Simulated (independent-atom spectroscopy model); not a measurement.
Peak areas are calculated for a homogeneous solid (computed cross sections, dipole angular factors, TPP-2M paths, tabulated binding energies of the elements, no chemical shifts). The TPP-2M gap parameter is set to 0, which shortens the paths if the solid is an insulator. At this photon energy non-dipole terms are ignored and TPP-2M is extrapolated. Listed are full shells bound by more than 14 eV, with kinetic energy above 150 eV and area above 1 % of the strongest (a doublet is listed only if both partners pass the cuts on binding and kinetic energy, and then whole if its stronger partner passes 1 %); Auger lines and the 2s levels of N, O and F are left out, and shallow levels are bands in real solids. Conditions: photon energy 9251.7 eV, 54.7° between source and analyser; density 4.028 g/cm³.

Q: Which composition gives this spectrum?

| binding energy (eV) | relative intensity |
| --- | --- |
| 43.2 | 2.3 |
| 46.3 | 1.3 |
| 75.0 | 2.8 |
| 117.8 | 7.2 |
| 280.0 | 2.3 |
| 284.2 | 1.7 |
| 461.5 | 14.5 |
| 483.3 | 8.3 |
| 586.1 | 14.6 |
| 1559.0 | 100.0 |
| 2838.0 | 71.8 |
| 2967.0 | 40.6 |
| 3224.0 | 58.0 |

In this model the signal per atom, relative to the largest, is 1.00 for the peak at 2838.0, 0.232 for the peak at 1559.0.

A. Al₂Ru
B. Al₃Ru₂
C. Al₁₂Ru
D. Al₆Ru

A: D. Assignments: 43.2 Ru 4p3/2, 46.3 Ru 4p1/2, 75.0 Ru 4s, 117.8 Al 2s, 280.0 Ru 3d5/2, 284.2 Ru 3d3/2, 461.5 Ru 3p3/2, 483.3 Ru 3p1/2, 586.1 Ru 3s, 1559.0 Al 1s, 2838.0 Ru 2p3/2, 2967.0 Ru 2p1/2, 3224.0 Ru 2s. Intensity over signal per atom gives Ru 71.8/1.00 ≈ 72, Al 100.0/0.232 ≈ 430, in the ratio 1 : 6.
